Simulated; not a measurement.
MgSnO3 (space group R-3)

```
MgSnO3
1.0
    2.61332     1.50880     4.64171
   -2.61332     1.50880     4.64171
    0.00000    -3.01760     4.64171
Mg Sn O
2 2 6
Cartesian
  0.00000   0.00000   4.96327
  0.00000   0.00000   8.96187
  0.00000   0.00000   2.04246
  0.00000   0.00000  11.88268
 -1.04850  -1.52695   5.81051
  1.04850   1.52695   8.11463
 -0.79813   1.67151   5.81051
  0.79813  -1.67151   8.11463
  1.84663  -0.14455   5.81051
 -1.84663   0.14455   8.11463
```

The slice is a (1 -1 0 2) plane (indices of the conventional cell) through the point (0.853, 0.853, 0.853) (fractional), spanned by u = [1 0 -1] and v = [010] in vectors of this cell: u (5.23 Å) and v (5.54 Å, at 90° to u). It covers one period; positions are fractions (u, v).

Computed with LDA (plane waves to 420 eV, PAW, scalar-relativistic). k mesh 8×8×8. These are valence fields of a PAW run, semicore shells included where kept as valence: close to a nucleus they are smooth pseudo fields. MgSnO3 was relaxed with its symmetry unable to fall. This structure of MgSnO3 comes from the Materials Project and wasn't matched to a measured cell, so whether it has been observed is unchecked.

Three fields on this plane, each scaled to ten steps between its own extremes (0 low, 9 high; the total valence density on a logarithmic scale, the potential cut 8 eV below its top; x marks points blanked near nuclei; v = 0 in the bottom row):

Map A
```
|xxxx2212444320000111122xxx|
|xxxx2111111100012343222xxx|
|xxx221100000001356664222xx|
|x2222110000000257888642222|
|22234432100001478999852111|
|235788753100025899x9863111|
|47xxxxx8630002589999852102|
|6xxxxxx9851000368998741003|
|8xxxxxxx851000015787520014|
|9xxxxxxx8300xxx00354310015|
|9xxxxxxx710xxxxx0012100015|
|8xxxxxx940xxxxxxx000000015|
|699xxx9720xxxxxxx000000003|
|3688887400xxxxxxx000000001|
|0245543100xxxxxxx001221000|
|0011110000xxxxxxx013554200|
|00000000000xxxxx0047776520|
|00000001221000000378998742|
|10000135776310001589999863|
|10001468999852001589xx9864|
|1111368xxxxx841014799x9753|
|111147xxxxxxx6200267888642|
|222247xxxxxxx7300146665322|
|x22237xxxxxxx7310023442222|
|xxx225xxxxxxx73100112222xx|
|xxxx237xxxxx96310001112xxx|
|xxxx2258xxx974200000122xxx|
|xxxx2235788752000001122xxx|
```

Map B
```
|xxxx0004678888888764000xxx|
|xxxx0015788888888875100xxx|
|xxx000368899999998753000xx|
|x0000257899999998876410000|
|00001468999999998866542000|
|000235689988888887x6655310|
|33xxxxx7888777777767777654|
|5xxxxxx6776544456667788776|
|6xxxxxxx653100013567888887|
|6xxxxxxx4300xxx00357889988|
|7xxxxxxx300xxxxx0046889998|
|7xxxxxx420xxxxxxx025788999|
|886xxx6410xxxxxxx004789999|
|9988876510xxxxxxx004789999|
|9999987510xxxxxxx015799999|
|9999998630xxxxxxx036899999|
|99999987510xxxxx0157889999|
|99999998641000001467888899|
|88899998764211124677767888|
|77788998765444557777xx6777|
|4456787xxxxx566788876x5554|
|001356xxxxxxx6788887654210|
|000023xxxxxxx5788887541000|
|x00000xxxxxxx5778876520000|
|xxx000xxxxxxx57777753000xx|
|xxxx000xxxxx46777764100xxx|
|xxxx0002xxx467777764000xxx|
|xxxx0003566777777764000xxx|
```

Map C
```
|xxxx9655554432222234569xxx|
|xxxx8543332221223445568xxx|
|xxx975321111112345666679xx|
|x9876532100001345677766789|
|77776643200002356788766567|
|678887653100023578x8765445|
|68xxxxx6431012356788754445|
|7xxxxxx8642112356777653335|
|7xxxxxxx643223345565432235|
|7xxxxxxx7534xxx44444321235|
|7xxxxxxx755xxxxx5332211135|
|6xxxxxx865xxxxxxx321100124|
|568xxx8655xxxxxxx421000013|
|3466765445xxxxxxx421110012|
|2334443324xxxxxxx422222111|
|1112222223xxxxxxx433443221|
|10000111234xxxxx4445555431|
|10000122344444433456776542|
|20001234565543323467887653|
|21112356788754323567xx8754|
|3322357xxxxx754334678x8765|
|544456xxxxxxx6433456787765|
|766567xxxxxxx7532345677777|
|x98778xxxxxxx7532234567789|
|xxx988xxxxxxx75322234579xx|
|xxxx989xxxxx86421123468xxx|
|xxxx9888xxx875321123469xxx|
|xxxx9766777654221223469xxx|
```

**Question.** Assign the maps to these fields: electron localisation function (ELF); valence electron density; electrostatic potential energy of an electron, from the cell's mean.

**Answer.** A is the electron localisation function (ELF); B is the electrostatic potential energy of an electron, from the cell's mean; C is the valence electron density.
